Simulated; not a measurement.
**RaPtSb (space group P-6m2, from a cell of BaSbPt)**

Level of theory: DFT, PBE, scalar-relativistic, no spin polarisation; plane waves to 600 eV with PAW datasets, 8×8×8 k-mesh, Gaussian smearing of 0.05 eV; PAW files: the program's generated set soft_2.

```
Ra Pt Sb
1.0
     4.62429    0.00000    0.00000
    -2.31214    4.00475    0.00000
     0.00000    0.00000    5.15246
Ra Pt Sb
1 1 1
Direct
  0.00000 0.00000 0.00000
  0.33333 0.66667 0.50000
  0.66667 0.33333 0.50000
```

The structure was built from a prototype; whether the compound forms in it isn't claimed.

Cell and atoms are those of this level's equilibrium.

Path: Γ–M–K–Γ–A–L–H–A | L–M | H–K, with Γ = (0.000, 0.000, 0.000), M = (0.500, 0.000, 0.000), K = (0.333, 0.333, 0.000), A = (0.000, 0.000, 0.500), L = (0.500, 0.000, 0.500), H = (0.333, 0.333, 0.500) in reciprocal vectors of the calculation's cell.

**Question.** Is it a metal or an insulator, and if it has a gap, where are the band edges on this path?

**Answer.** A metal: bands cross the Fermi level.

Bands as a text map, energy in eV from the Fermi level (dashes), each leg drawn with the same width:
```
  4.86 |********    *  *    **  *    **  * *   ******   * *   *  ******    
  4.57 | *** *       **  **** *  ***  * *       ****  **       *   ** *****
  4.29 |    *              **  *    *  **      *     *   *      *     **   
  4.00 |  **     ***      *     * *  * *      *     * ***               *  
  3.71 |     * **   **     *     ******   ****       * *****     **    * * 
  3.43 |     **       ** **        ***   *              **  *           * *
  3.14 |      ***       **             **             *          **      * 
  2.86 |   **    *   ***   *      *** *                * *   ** *         *
  2.57 |  *       * *   *        *   *                  *      *           
  2.29 |           *            *     *                                    
  2.00 | *        * *  * ** *  *   **                  * *                 
  1.71 |* ********   **    * **  *** * *                *         *     ***
  1.43 |**                  ******      *       ****  *        *** *****   
  1.14 | **                 *  **    **  *******    ** *  *****            
  0.86 |*  *               * **                         *                  
  0.57 | *  *         *                *                                 **
  0.29 |           *** *  * *         *               *                **  
  0.00 |--*--*-****-----*---------------*--------------*-----******--**----
 -0.29 |     ****        * *              ************    ***   *****      
 -0.57 |   **    *        *            * *                    **           
 -0.86 |****      *       *****           ***       **    ****             
 -1.14 |           *    *      *        *    ***   *  *                    
 -1.43 |    *       *  *        *      **       ***                *       
 -1.71 |             **  *       **      *           * *            *******
 -2.00 |     *      *****          *****************************   ********
 -2.29 |*************   *********************************************      
 -2.57 |*****    ****  *  ******                 **                ******  
 -2.86 |     *********** *      ***          ********         ********* ***
        Γ      M      K      Γ      A      L      H      AL       MH      K
```

With 53 valence electrons in the calculation's cell and no magnetic order, the bands, two electrons each, can't all be full or empty: band theory demands a metal. (Only strong correlation, outside this picture, could make a Mott insulator of it.)

These numbers lack spin–orbit coupling. Spin polarisation wasn't tried.

Cost: a run of the PBE single point behind this (3 atoms in its input) took 45 s on 2 threads (processor not recorded). Command: `dft run input.yaml --threads 2 --pin off --max-ram 3072MiB --backend cpu --events-out ev --progress --plain --runs-dir out`. The program was a development build.
